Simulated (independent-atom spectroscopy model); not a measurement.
Model calculation of the specular X-ray reflectivity by Parratt recursion with Névot-Croce roughness and Henke factors; no beam divergence or background; θ is the grazing angle of incidence, not 2θ. Photon energy 8047.8 eV (λ = 1.5406 Å).

Q: A film of WS₂ lies on SrTiO₃ (density 5.12 g/cm³, roughness 0.53 nm). What thickness, density and surface roughness give this curve?

```tsv
θ (°)	log₁₀ R
0.1	-0.02
0.15	-0.03
0.2	-0.04
0.25	-0.06
0.3	-0.11
0.35	-0.40
0.4	-1.02
0.45	-1.53
0.5	-1.60
0.55	-1.79
0.6	-2.16
0.65	-2.44
0.7	-2.46
0.75	-2.51
0.8	-2.71
0.85	-3.02
0.9	-3.19
0.95	-3.16
1	-3.18
1.05	-3.36
1.1	-3.65
1.15	-3.82
1.2	-3.77
1.25	-3.77
1.3	-3.91
1.35	-4.19
1.4	-4.39
1.45	-4.36
1.5	-4.32
1.55	-4.43
1.6	-4.68
1.65	-4.94
1.7	-4.94
1.75	-4.87
1.8	-4.93
1.85	-5.16
1.9	-5.46
1.95	-5.54
2	-5.44
2.05	-5.45
2.1	-5.63
2.15	-5.96
2.2	-6.14
2.25	-6.04
2.3	-5.99
2.35	-6.13
2.4	-6.44
2.45	-6.75
2.5	-6.68
2.55	-6.58
```

A: The curve was made with thickness 16.4 nm, density 6.76 g/cm³ and roughness 0.6 nm. In a fit the fringe spacing fixes the thickness, the fringe contrast, and the critical angle where the film's is the higher one, the density, and the decay at high angle the roughness. Three successive clear minima on this grid, from 1.95° to 2.45°, give λ/(2Δsin θ) ≈ 18 nm without a refraction correction.
